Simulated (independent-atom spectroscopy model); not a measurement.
# NdAl₃Cu: electron backscattering and penetration

Material: NdAl₃Cu, density 5.089 g/cm³ (from a DFT-relaxed cell). Monte Carlo simulation with 6000 electron tracks, free-atom Dirac elastic cross sections and the Joy-Luo stopping power; no straggling, secondaries or channelling.

Beam tilt 45° from the normal.

| beam (keV) | backscatter coefficient | mean exit energy / beam energy | depth holding 99 % of tracks (nm) | median deposition depth (nm) | radius holding 90 % of exits (nm) |
| --- | --- | --- | --- | --- | --- |
| 2 | 0.41 | 0.71 | 49 | 13 | 27 |
| 10 | 0.44 | 0.75 | 560 | 150 | 320 |
| 25 | 0.44 | 0.75 | 2500 | 700 | 1500 |

Run: 1.2 s of CPU time on 1 thread of Intel(R) Xeon(R) Processor @ 2.60GHz (shared host), peak memory 0.87 GiB.
